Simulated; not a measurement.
Relaxation of a generated trial cell of SiO2 in the polar-ZrO2 structure type; 12 atoms in the cell, which starts as Pca2₁ (No. 29), oP12; a = 4.661 Å, b = 4.491 Å, c = 4.499 Å, α = β = γ = 90.00°. Calculation: PBEsol (plane waves to 420 eV, PAW, scalar-relativistic). Γ-centred k-mesh 4×4×4 on the run's cell (coarser than for final values), Fermi–Dirac smearing 0.05 eV. This is the first round of the run.

The optimiser's lines from the output (shortened; P is positive under compression):

```
relax step   1: F+E_penalty+E_count = -6978.26753084 eV  Δ(F+E_penalty+E_count) = +0.000e0 eV  max|allowed force component| = 1.617e0 eV/Å  Δτ_max = 0.0000 Å  P = -11.454 GPa  Ω = 94.195 Å³  (8 SCF iters, dr2 threshold 1.00e-7 eV, accepted)
relax step   2: F+E_penalty+E_count = -6978.85366998 eV  Δ(F+E_penalty+E_count) = -5.861e-1 eV  max|allowed force component| = 1.334e0 eV/Å  Δτ_max = 0.0354 Å  P = -7.330 GPa  Ω = 92.664 Å³  (6 SCF iters, dr2 threshold 1.20e-6 eV, accepted)
relax step   3: F+E_penalty+E_count = -6980.76804205 eV  Δ(F+E_penalty+E_count) = -1.914e0 eV  max|allowed force component| = 1.658e0 eV/Å  Δτ_max = 0.1649 Å  P = +9.563 GPa  Ω = 88.692 Å³  (7 SCF iters, dr2 threshold 1.20e-6 eV, accepted)
relax step   4: F+E_penalty+E_count = -6983.39765482 eV  Δ(F+E_penalty+E_count) = -2.630e0 eV  max|allowed force component| = 1.352e0 eV/Å  Δτ_max = 0.2000 Å  P = +14.081 GPa  Ω = 88.511 Å³  (7 SCF iters, dr2 threshold 1.20e-6 eV, accepted)
relax step   5: F+E_penalty+E_count = -6985.00595573 eV  Δ(F+E_penalty+E_count) = -1.608e0 eV  max|allowed force component| = 1.663e-1 eV/Å  Δτ_max = 0.2000 Å  P = +1.983 GPa  Ω = 91.625 Å³  (7 SCF iters, dr2 threshold 1.20e-6 eV, accepted)
relax step   6: F+E_penalty+E_count = -6985.02715904 eV  Δ(F+E_penalty+E_count) = -2.120e-2 eV  max|allowed force component| = 2.079e-2 eV/Å  Δτ_max = 0.0168 Å  P = +0.301 GPa  Ω = 92.266 Å³  (5 SCF iters, dr2 threshold 1.20e-6 eV, accepted)
relax step   7: F+E_penalty+E_count = -6985.02713648 eV  Δ(F+E_penalty+E_count) = +2.255e-5 eV  max|allowed force component| = 1.353e-3 eV/Å  Δτ_max = 0.0008 Å  P = +0.051 GPa  Ω = 92.327 Å³  (4 SCF iters, dr2 threshold 6.70e-7 eV, accepted)
relax step   8: F+E_penalty+E_count = -6985.02708728 eV  Δ(F+E_penalty+E_count) = +4.921e-5 eV  max|allowed force component| = 3.488e-4 eV/Å  Δτ_max = 0.0001 Å  P = -0.001 GPa  Ω = 92.341 Å³  (4 SCF iters, dr2 threshold 1.58e-8 eV, accepted)
relax step   9: F+E_penalty+E_count = -6985.05830070 eV  Δ(F+E_penalty+E_count) = -3.121e-2 eV  max|allowed force component| = 1.222e-3 eV/Å  Δτ_max = 0.0000 Å  P = +0.502 GPa  Ω = 92.341 Å³  stress off target by 1.58e0 GPa  SCF on the basis re-selected at this cell (its energy is not comparable with the rows above)  (6 SCF iters)
relax step  10: F+E_penalty+E_count = -6985.05930049 eV  Δ(F+E_penalty+E_count) = -9.998e-4 eV  max|allowed force component| = 2.813e-3 eV/Å  Δτ_max = 0.0009 Å  P = +0.034 GPa  Ω = 92.469 Å³  (4 SCF iters, dr2 threshold 1.20e-6 eV, accepted)
relax step  11: F+E_penalty+E_count = -6985.05926449 eV  Δ(F+E_penalty+E_count) = +3.600e-5 eV  max|allowed force component| = 6.900e-4 eV/Å  Δτ_max = 0.0004 Å  P = +0.002 GPa  Ω = 92.481 Å³  (4 SCF iters, dr2 threshold 1.84e-8 eV, accepted)
relax step  12: F+E_penalty+E_count = -6985.05962266 eV  Δ(F+E_penalty+E_count) = -3.582e-4 eV  max|allowed force component| = 7.036e-4 eV/Å  Δτ_max = 0.0000 Å  P = +0.015 GPa  Ω = 92.481 Å³  stress off target by 3.83e-2 GPa  SCF on the basis re-selected at this cell (its energy is not comparable with the rows above)  (5 SCF iters)
relax step  13: F+E_penalty+E_count = -6985.05960842 eV  Δ(F+E_penalty+E_count) = +1.424e-5 eV  max|allowed force component| = 4.444e-5 eV/Å  Δτ_max = 0.0001 Å  P = +0.000 GPa  Ω = 92.485 Å³  (4 SCF iters, dr2 threshold 3.67e-9 eV, accepted)
relax step  14: F+E_penalty+E_count = -6985.05960842 eV  Δ(F+E_penalty+E_count) = +0.000e0 eV  max|allowed force component| = 4.501e-5 eV/Å  Δτ_max = 0.0000 Å  P = +0.000 GPa  Ω = 92.485 Å³  stress off target by 1.10e-3 GPa  SCF on the basis re-selected at this cell (its energy is not comparable with the rows above)  (4 SCF iters)
```

From the first to the last row the energy changes by -0.57 eV/atom and the volume by -1.8 %. The last row is marked as not comparable with the walk above it, whose basis was carried along; it does compare with step 1, since both stand on a basis selected at the nominal cutoff for their own cell.

Later rounds, restarted from the end of this one on a renewed k-mesh, logged 2 more steps and released under 1 meV/atom more. The final structure after all rounds: Pbcn (No. 60), oP12; a = 4.081 Å, b = 5.041 Å, c = 4.496 Å, α = 90.00°, β = 90.00°, γ = 90.00°. Between re-selections the logged energies stand on a plane-wave basis carried along with the cell. No spin polarisation in the result.

The run could not lose the symmetry of its start.

The first start was generated by placing the elements on the sites of a structure type. Materials Project lists a structure of SiO2 in the same space group, Pbcn (No. 60); the sites were not compared with it, nor with measured phases. Known forms of SiO2 include space group No. 92, 136, 152, 154.
